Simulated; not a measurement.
**Formation energy of PaOs₂ (MoPt2-type structure)**

Method: PBEsol, scalar-relativistic; collinear spin; PAW, 420 eV, Γ-centred 12×12×12 mesh, 0.05 eV Gaussian smearing; PAW files: the program's generated set soft_2.

The start was a prototype's sites filled with these elements, not a measured cell.

The structure is orthorhombic, space group Immm (No. 71). The conventional cell has a = 2.962 Å, b = 4.075 Å, c = 8.933 Å, α = 90.00°, β = 90.00°, γ = 90.00°. Pa (site symmetry mmm) has 2 Os at 2.67 Å and 2 Pa at 2.96 Å as nearest neighbours. Os (site symmetry mm2) is surrounded by 6 Os at 2.67 to 2.96 Å and 1 Pa at 2.67 Å. (Neighbours are counted to 15 % beyond the shortest distance.)

The elements were computed in their standard states with the same datasets, cutoff and functional (metals past bismuth relaxed, though not below 94.5 % of their measured volumes, the rest of the way estimated from pressure and bulk modulus). Absolute energies hang on the potentials; compare differences alone.

Energy of the relaxed cell (3 atoms, smearing extrapolated to zero): -35968.518 eV. Elements, in eV/atom: Pa -13466.883, Os -11251.058.

Task: What is the formation energy?

Result: [-35968.518 − (1 × -13466.883 + 2 × -11251.058)] / 3 = 0.16 eV/atom, or 15 kJ per mole of atoms.

The value is for 0 K, without zero-point energy. A positive value means that this structure is unstable even against the elements at this level.

The calculation's cell holds 45 valence electrons, an odd number. Without magnetic order each band takes two, so one stays part-filled and the crystal must be a metal. (Only strong correlation, outside this picture, could make a Mott insulator of it.)

No spin–orbit coupling, a notable omission for heavy elements. The run wasn't fully tested for a lower electronic state. The starting moments died out; a magnetic state reached from other starts isn't excluded.

Run time: the run behind this (3 atoms in its input, 2 SCF iterations) took 61 s of wall time on 4 threads (processor not recorded). The program was a development build.
